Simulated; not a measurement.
WS₂ (R3m), relaxed with LDA (plane waves, PAW): a = b = 3.130 Å, c = 18.178 Å, α = β = 90.00°, γ = 120.00°.

gap (eV): 0.86
ΔH_f (eV/atom): -0.95
K_Hill (GPa): 60.9
G_Hill (GPa): 46.0
highest Γ mode, no LO–TO term (cm⁻¹): 438
electron conductivity mass (mₑ): 0.50
Θ_D (K): 306

**Question.** The same phase is relaxed and computed with r²SCAN+D4 in the same code. What are the cell and these values now?

**Answer.** a = b = 3.174 Å, c = 18.817 Å, α = β = 90.00°, γ = 120.00°.

- gap (eV): 1.21
- ΔH_f (eV/atom): -0.92
- K_Hill (GPa): 57.1
- G_Hill (GPa): 39.9
- highest Γ mode, no LO–TO term (cm⁻¹): 438
- electron conductivity mass (mₑ): 0.58
- Θ_D (K): 288

Not the usual ambient phase: WS2, R3m (W on 3a, S on 3a, S on 3a). Weakly bound layers, chains or molecules computed without a dispersion correction, so cells and soft constants are ill determined: WS2, R3m (W on 3a, S on 3a, S on 3a) with LDA. All cells were relaxed under the symmetry of their starts (and spin orders); stability against distortions was not tested throughout. Named crystals with no word on spin ran without spin polarisation. Spin–orbit coupling is left out wherever it is not named.

Potentials: the earlier of the program's two PAW sets. The files were generated under PBE; for other functionals the program regenerates the frozen cores, and for LDA and PBEsol the local potential too.

The program is a plane-wave DFT code.

Formation energies count from the lowest solids of the elements computed at the same level, not from gases.
